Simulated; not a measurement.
A: Cs2AgBiBr6 (double-perovskite type, space group Fm-3m), a = 11.3430 Å, b = 11.3430 Å, c = 11.3430 Å, α = 90.00°, β = 90.00°, γ = 90.00°
B: SnTe (rock salt), a = b = c = 6.3702 Å, α = β = γ = 90.00°
C: hypothetical TaGe$_{2}$ (fluorite), a = 6.2302 Å, b = 6.2302 Å, c = 6.2302 Å, α = 90.00°, β = 90.00°, γ = 90.00°
D: hypothetical WGe2 (fluorite type, space group Fm-3m), a = 6.0781 Å, b = 6.0781 Å, c = 6.0781 Å, α = 90.00°, β = 90.00°, γ = 90.00°
E: CsCl (CsCl type), a = b = c = 4.140 Å, α = β = γ = 90.00°

Scan: energy against volume (even scaling of the relaxed cell, symmetry kept). All come from one method, each on a k mesh of its own. All were relaxed with their symmetry unable to fall. Spin-orbit coupling is left out. TaGe2 is run without spin polarisation. TaGe2 was placed on the fluorite prototype; in this space group it isn't among the measured cells at hand, so it is a hypothetical phase, unless it forms under other conditions. WGe2 is run without spin polarisation. WGe2 was placed on the fluorite prototype; in this space group it isn't among the measured cells at hand, so it is a hypothetical phase, unless it forms under other conditions.

**Question.** Put the candidates in order of bulk modulus (fitted), highest first, for r2SCAN (plane waves to 500 eV, PAW, scalar-relativistic).

**Answer.** D (129 GPa), C (108 GPa), B (44.1 GPa), A (24.4 GPa), E (18.3 GPa)

(Under strain, the slope of the energy per volume gives the stress and its curvature an elastic modulus.)
